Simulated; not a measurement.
MnPS$_{3}$ in space group C2/m (No. 12; Mn on 4g, P on 4i, S on 8j, S on 4i) under volume change, DFT-r²SCAN+D4 with PAW potentials, shape and atoms relaxed at each volume.

```csv
V (Å³/atom),E − E(relaxed) (meV/atom),P (GPa),gap on the k-mesh (eV)
18.657,[?],[?],[?]
19.272,7.2,2.09,1.72
19.887,1.6,0.89,1.83
20.502,0.0,-0.01,1.92
21.117,[?],[?],[?]
21.732,4.3,-0.97,2.04
22.347,8.5,-1.14,2.07
```

Some entries are withheld; supply them.


- 18.657, E − E(relaxed) (meV/atom): 18.1
- 18.657, P (GPa): 3.67
- 18.657, gap on the k-mesh (eV): 1.60
- 21.117, E − E(relaxed) (meV/atom): 1.2
- 21.117, P (GPa): -0.61
- 21.117, gap on the k-mesh (eV): 1.99

What does a third-order Birch–Murnaghan fit give for V₀, B₀ and B′?

V₀ = 20.51 Å³/atom, B₀ = 23.6 GPa, B′ = 11.5.

How does the gap respond to pressure near equilibrium?

dE_g/d ln V ≈ 2.6 eV, so dE_g/dP = −(dE_g/d ln V)/B₀ ≈ -110 meV/GPa (for the gap sampled on this mesh).

The workflow started from a Materials Project entry (that database holds measured and hypothetical structures alike); the Crystallography Open Database copy checked does not list it. Whether it is the stable phase at ambient conditions was not checked. The r²SCAN+D4 relaxation kept the symmetry of its start, as lowered by the spin order; whether a distortion lowers the energy is not shown. Magnetic state: antiferromagnetic, chosen from 5 collinear starts compared on coarse meshes (ties went to the first, and starts can fall back to one state), not a proven ground state. Other orbital occupations within this spin state were not tried. No Hubbard U is applied.

Potentials: the later of the program's two PAW sets.
